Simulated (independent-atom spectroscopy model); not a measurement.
Calculated: specular X-ray reflectivity by Parratt recursion with Névot-Croce roughness and Henke factors; no beam divergence or background; θ is the grazing angle of incidence, not 2θ. Photon energy 17479.3 eV (λ = 0.7093 Å).

Problem. A film of V lies on Si (density 2.33 g/cm³, roughness 0.82 nm). What thickness, density and surface roughness give this curve?

| θ (°) | log₁₀ R |
| --- | --- |
| 0.08 | -0.01 |
| 0.11 | -0.05 |
| 0.14 | -0.18 |
| 0.17 | -0.66 |
| 0.2 | -1.87 |
| 0.23 | -1.86 |
| 0.26 | -1.76 |
| 0.29 | -2.10 |
| 0.32 | -2.81 |
| 0.35 | -2.91 |
| 0.38 | -2.67 |
| 0.41 | -2.77 |
| 0.44 | -3.15 |
| 0.47 | -3.59 |
| 0.5 | -3.46 |
| 0.53 | -3.36 |
| 0.56 | -3.50 |
| 0.59 | -3.82 |
| 0.62 | -4.04 |
| 0.65 | -3.96 |
| 0.68 | -3.94 |
| 0.71 | -4.08 |
| 0.74 | -4.31 |
| 0.77 | -4.43 |
| 0.8 | -4.42 |
| 0.83 | -4.45 |
| 0.86 | -4.57 |
| 0.89 | -4.72 |
| 0.92 | -4.81 |
| 0.95 | -4.84 |
| 0.98 | -4.90 |
| 1.01 | -5.00 |
| 1.04 | -5.11 |
| 1.07 | -5.18 |
| 1.1 | -5.24 |
| 1.13 | -5.31 |
| 1.16 | -5.39 |
| 1.19 | -5.48 |
| 1.22 | -5.56 |
| 1.25 | -5.63 |
| 1.28 | -5.70 |
| 1.31 | -5.78 |
| 1.34 | -5.86 |
| 1.37 | -5.93 |
| 1.4 | -6.00 |
| 1.43 | -6.08 |
| 1.46 | -6.16 |
| 1.49 | -6.23 |
| 1.52 | -6.31 |
| 1.55 | -6.38 |
| 1.58 | -6.46 |
| 1.61 | -6.54 |
| 1.64 | -6.61 |
| 1.67 | -6.69 |
| 1.7 | -6.76 |
| 1.73 | -6.84 |
| 1.76 | -6.92 |
| 1.79 | -7.00 |
| 1.82 | -7.07 |
| 1.85 | -7.15 |

Solution. The curve was made with thickness 13.6 nm, density 5.23 g/cm³ and roughness 0.33 nm. In a fit the fringe spacing fixes the thickness, the fringe contrast, and the critical angle where the film's is the higher one, the density, and the decay at high angle the roughness. Three successive clear minima on this grid, from 0.35° to 0.62°, give λ/(2Δsin θ) ≈ 15 nm without a refraction correction.
